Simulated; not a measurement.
A starting guess for Be:

```xyz
1
Lattice="0.0000 1.5972 1.5972 1.5972 0.0000 1.5972 1.5972 1.5972 0.0000" Properties=species:S:1:pos:R:3 pbc="T T T"
Be     0.0000     0.0000     0.0000
```

Q: What pressure does r²SCAN in a plane-wave PAW code find here?

A: -3.7 GPa.

Q: Cell and atoms are relaxed under the start's symmetry. What changes?

A: The volume shrinks by 3.1 % and the energy changes by -3 meV/atom; space group Fm-3m. Structure at the end of this first relaxation, on an 18×18×18 k-mesh:
```xyz
1
Lattice="0.0000 1.5805 1.5805 1.5805 0.0000 1.5805 1.5805 1.5805 0.0000" Properties=species:S:1:pos:R:3 pbc="T T T"
Be     0.0000     0.0000     0.0000
```

The start of the workflow was typed in or built on a structure type; neither database checked (COD, Materials Project) lists it. It is not the phase usual at ambient conditions (space group No. 194). The cell was relaxed with r²SCAN under the symmetry of its start; whether a distortion lowers the energy is not shown.

Potentials: the earlier of the program's two PAW sets. The files were generated under PBE; for other functionals the program regenerates the frozen cores, and for LDA and PBEsol the local potential too.
